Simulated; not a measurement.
BeGe2O:
```cif
data_Be3Ge6O3
_chemical_formula_sum 'Be3 O3 Ge6'
_space_group_name_H-M_alt 'R3m :H'
_space_group_IT_number 160
_space_group_name_Hall 'R 3 -2"'
_cell_length_a 3.59768
_cell_length_b 3.59768
_cell_length_c 16.92495
_cell_angle_alpha 90.000
_cell_angle_beta 90.000
_cell_angle_gamma 120.000
loop_
_atom_site_label
_atom_site_type_symbol
_atom_site_symmetry_multiplicity
_atom_site_Wyckoff_symbol
_atom_site_fract_x
_atom_site_fract_y
_atom_site_fract_z
_atom_site_occupancy
Be1 Be 3 a 0.00000 0.00000 0.02699 1
O1 O 3 a 0.00000 0.00000 0.12037 1
Ge1 Ge 3 a 0.00000 0.00000 0.47687 1
Ge2 Ge 3 a 0.00000 0.00000 0.62581 1
```
(The calculation used a cell of 4 atoms; values per cell refer to that cell.)

Relaxed at zero pressure with plane-wave PAW PBEsol.

Question: The volume is lowered by 3 % and shape and atoms relax at that volume. What pressure results, and how do the axes share the change?

Answer: 2.2 GPa; a -0.9 %, b -0.9 %, c -1.1 %; the energy rises by 3 meV/atom.

Question: Give the new structure.

Answer: 
Space group R3m, hexagonal axes (No. 160); a = 3.5635 Å, b = 3.5635 Å, c = 16.7335 Å, α = 90.00°, β = 90.00°, γ = 120.00°

```json
[
 {"atom": "Be", "site": "3a", "symmetry": "3m", "x": "0.0000", "y": "0.0000", "z": "0.0265"},
 {"atom": "O", "site": "3a", "symmetry": "3m", "x": "0.0000", "y": "0.0000", "z": "0.1209"},
 {"atom": "Ge", "site": "3a", "symmetry": "3m", "x": "0.0000", "y": "0.0000", "z": "0.4769"},
 {"atom": "Ge", "site": "3a", "symmetry": "3m", "x": "0.0000", "y": "0.0000", "z": "0.6258"}
]
```

The phase is kept; no other phase was compared at this pressure.

The start of the workflow was typed in or built on a structure type; neither database checked (COD, Materials Project) lists it. Whether it is the stable phase at ambient conditions was not checked. The PBEsol relaxation kept the symmetry of its start; whether a distortion lowers the energy is not shown. The volume moved by 26 % from the start of the relaxation.

Potentials: the earlier of the program's two PAW sets. The files were generated under PBE; for other functionals the program regenerates the frozen cores, and for LDA and PBEsol the local potential too.
